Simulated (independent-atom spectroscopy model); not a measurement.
Data sheet for YbInAu from an independent-atom model

Density 11.641 g/cm³ (from a cell in the Crystallography Open Database); formula mass 485 g/mol; mass fractions Yb 35.7 %, In 23.7 %, Au 40.7 %.

**Electron mean free paths.** Calculated: TPP-2M for λ, Dirac partial waves of free atoms for elastic scattering, and the effective attenuation length L = λ(1 − 0.738 ω), ω being the single-scattering albedo. The TPP-2M gap parameter is set to 0, which shortens the paths if the solid is an insulator. Both formulas are extrapolated above 2 keV.

TPP-2M valence count per formula unit: 22; free-electron plasmon energy 20.9 eV.

| energy (eV) | inelastic λ (nm) | elastic (nm) | transport (nm) | albedo | attenuation length (nm) |
| --- | --- | --- | --- | --- | --- |
| 200 | 0.617 | 0.377 | 1.86 | 0.249 | 0.503 |
| 310 | 0.781 | 0.479 | 1.95 | 0.286 | 0.616 |
| 500 | 1.06 | 0.625 | 2.23 | 0.321 | 0.805 |
| 1200 | 1.97 | 0.962 | 4.34 | 0.313 | 1.52 |
| 1240 | 2.02 | 0.977 | 4.48 | 0.311 | 1.56 |
| 1400 | 2.22 | 1.04 | 5.06 | 0.305 | 1.72 |
| 2000 | 2.92 | 1.24 | 7.47 | 0.281 | 2.31 |
| 3000 | 4.03 | 1.52 | 12.3 | 0.247 | 3.29 |

**Photon attenuation.** Computed as the mass-weighted sum of elemental attenuation coefficients from the Elam tables.

```
hν (keV)  μ/ρ (cm²/g)  half-value layer (mm)  photo (%)  coherent (%)  incoherent (%)
      16        101.2                0.00588       97.5           2.4             0.1
    47.7        8.134                 0.0732       92.0           6.8             1.2
      50        7.187                 0.0828       91.5           7.1             1.4
   59.54        4.547                  0.131       89.2           8.5             2.3
      80        4.042                  0.147       91.5           5.9             2.6
   122.1        2.322                  0.256       90.6           5.0             4.4
   140.5        1.631                  0.365       88.3           5.5             6.2
     200       0.6944                  0.857       79.6           6.9            13.5
     301       0.2914                   2.04       63.6           7.7            28.7
     511       0.1263                   4.72       38.7           6.5            54.8
```

**Photoelectron survey.** Peak areas are calculated for a homogeneous solid (computed cross sections, dipole angular factors, TPP-2M paths, tabulated binding energies of the elements, no chemical shifts). The TPP-2M gap parameter is set to 0, which shortens the paths if the solid is an insulator. At this photon energy non-dipole terms are ignored and TPP-2M is extrapolated. Listed are full shells bound by more than 14 eV, with kinetic energy above 150 eV and area above 1 % of the strongest (a doublet is listed only if both partners pass the cuts on binding and kinetic energy, and then whole if its stronger partner passes 1 %); Auger lines and the 2s levels of N, O and F are left out, and shallow levels are bands in real solids.

Conditions: photon energy 5414.7 eV, 54.7° between source and analyser.

```tsv
binding energy (eV)	assignment	relative intensity
16.9	In 4d5/2	1.1
17.7	In 4d3/2	0.82
24.1	Yb 5p3/2	2.3
30.3	Yb 5p1/2	1.4
52.0	Yb 5s	1.5
57.2	Au 5p3/2	4.8
73.5	In 4p	6.7
74.2	Au 5p1/2	2.7
83.9	Au 4f7/2	4.6
87.6	Au 4f5/2	3.7
107.2	Au 5s	2.5
122.9	In 4s	3.1
182.4	Yb 4d5/2	13.8
191.2	Yb 4d3/2	10.2
335.1	Au 4d5/2	26.1
339.7	Yb 4p3/2	18.0
353.2	Au 4d3/2	19.4
388.7	Yb 4p1/2	9.9
443.9	In 3d5/2	8.7
451.4	In 3d3/2	6.2
480.5	Yb 4s	8.5
546.3	Au 4p3/2	26.2
642.7	Au 4p1/2	13.7
665.3	In 3p3/2	22.8
703.2	In 3p1/2	12.6
762.1	Au 4s	10.9
827.2	In 3s	13.4
1528.0	Yb 3d5/2	62.5
1576.0	Yb 3d3/2	45.4
1950.0	Yb 3p3/2	60.5
2173.0	Yb 3p1/2	30.5
2206.0	Au 3d5/2	100.0
2291.0	Au 3d3/2	72.4
2398.0	Yb 3s	21.6
2743.0	Au 3p3/2	68.1
3148.0	Au 3p1/2	29.5
3425.0	Au 3s	18.4
3730.0	In 2p3/2	70.9
3938.0	In 2p1/2	35.8
4238.0	In 2s	21.3
```

**X-ray fluorescence.** Calculated with the Sherman equation for a thick sample under monochromatic light: primary fluorescence only, ideal detector. Only a fixed set of main lines is modelled (Kα, Kβ; from Sc Lℓ, Lη, Lα, Lβ1-4,6,15, Lγ1-3; from Gd Mα and Mβ, which are rough), and Siegbahn partners within 80 eV are merged at their weighted mean. Lines under 1 keV or 0.3 % are left out.

Conditions: 17.479 keV photons, incidence 60°, take-off 40° from the surface.

```csv
energy (keV),assignment,relative intensity,depth (μm)
1.522,"Yb Mα1,2",0.83,0.27
2.121,"Au Mα1,2",1.8,0.28
2.203,Au Mβ,1.1,0.29
3.286,"In Lα1,2",0.63,0.41
6.545,Yb Lℓ,1.2,1.5
7.411,"Yb Lα1,2",34.8,1.9
7.580,Yb Lη,0.59,2.0
8.313,Yb Lβ4,4.9,2.4
8.402,Yb Lβ1,26.9,2.4
8.456,Yb Lβ6,0.47,2.4
8.494,Au Lℓ,5.6,2.5
8.537,Yb Lβ3,6.8,2.5
8.757,"Yb Lβ2,15",8.2,2.6
9.628,Au Lα2,11.2,2.4
9.713,Au Lα1,100.0,2.4
9.780,Yb Lγ1,4.9,2.5
10.121,"Yb Lγ2,3",2.7,2.3
10.309,Au Lη,1.7,2.4
11.160,Au Lβ6,1.5,2.6
11.205,Au Lβ4,6.1,2.7
11.443,Au Lβ1,70.5,2.8
11.583,"Au Lβ2,15",24.0,2.8
11.610,Au Lβ3,7.5,2.8
13.382,Au Lγ1,14.9,3.0
13.709,Au Lγ2,1.8,3.1
13.807,Au Lγ3,2.0,2.8
```

The depth is the 1/e sampling depth of each line in this geometry.
